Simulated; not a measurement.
In the unnamed program at the PBE level (PAW), GaSe in the trigonal phase (R3m; Ga on 3a, Ga on 3a, Se on 3a, Se on 3a) relaxes to a = 3.816 Å, c = 27.302 Å. Ga on 3a has 3 nearest neighbours from 2.50 Å (trigonal pyramidal); Ga on 3a has 3 nearest neighbours from 2.50 Å (trigonal pyramidal); Se on 3a has 3 nearest neighbours from 2.50 Å (trigonal pyramidal); Se on 3a has 3 nearest neighbours from 2.50 Å (trigonal pyramidal). Its formation energy from the elements is -0.59 eV/atom, with no fitted shifts.

It is gapped at this level: 1.33 eV (smallest direct gap 1.36 eV). Electrons at the band edge weigh 0.14, 0.14, 0.28 mₑ (principal values). The hole mass is 0.32, 1.8, 22 mₑ (principal values).

The workflow started from a Materials Project entry (that database holds measured and hypothetical structures alike); the Crystallography Open Database copy checked does not list it. It is not the phase usual at ambient conditions (space group No. 194). Symmetry was held in the PBE relaxation; whether a distortion lowers the energy is not shown. A crystal of weakly bound layers computed without a dispersion correction: the cell and the soft elastic constants depend strongly on that. The references are the lowest solids computed at this level, not always the standard phases. Spin–orbit coupling is left out wherever it is not named.

Potentials: the later of the program's two PAW sets.
